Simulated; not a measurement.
Consider the following.

Starting cell, hypothetical Rh (diamond):

```xyz
4
Lattice="0.0000 5.5131 5.5131 2.7565 2.7565 5.5131 2.7565 2.7565 0.0000" Properties=species:S:1:pos:R:3 pbc="T T T"
Rh     4.1348     4.1348     4.1348
Rh     4.1348     6.8914     6.8914
Rh     2.7565     2.7565     2.7565
Rh     2.7565     5.5131     5.5131
```

The atoms are displaced by Q × the pattern below (from a DFPT mode at X = (0.5, 0.5, 0.0), largest move 1; Q in Å), at fixed cell. It is one choice among 2 degenerate patterns. (q is in reciprocal vectors of the primitive cell; the cell shown is doubled to hold the pattern.)

```csv
atom,x,y,z
Rh1,-0.877,0.480,0.000
Rh2,0.877,-0.480,0.000
Rh3,-0.480,0.877,0.000
Rh4,0.480,-0.877,0.000
```

Level of theory: PBE (plane waves to 420 eV, PAW, scalar-relativistic). k mesh 15×15×15 (Γ-centred), Fermi-Dirac smearing 0.05 eV. The energy includes the smearing's −TS. With partly filled bands, energies and forces of such displacements shift with the k mesh and the smearing. Rh is run without spin polarisation. Rh was placed on the diamond prototype; in this space group it isn't among the measured cells at hand, so it is a hypothetical phase, unless it forms under other conditions; the measured ambient cells at hand have space group No. 225. Rh was relaxed with its symmetry unable to fall. The zero of ΔE is the undisplaced structure.

The scan covers Q from -0.100 to 0.100 Å in 13 points.

Problem. Which space group does the distorted structure have?

Solution. P222_1 (No. 17), lowered from Fd-3m.

Problem. What is the energy change at Q = 0.100 Å?

Solution. 365 meV/cell.

Problem. What harmonic wavenumber does the curvature at Q = 0 give?

Solution. 212 cm⁻¹.

(A displaced cell: forces are minus the slopes of the energy, force constants its curvatures, and phonons follow from these.)
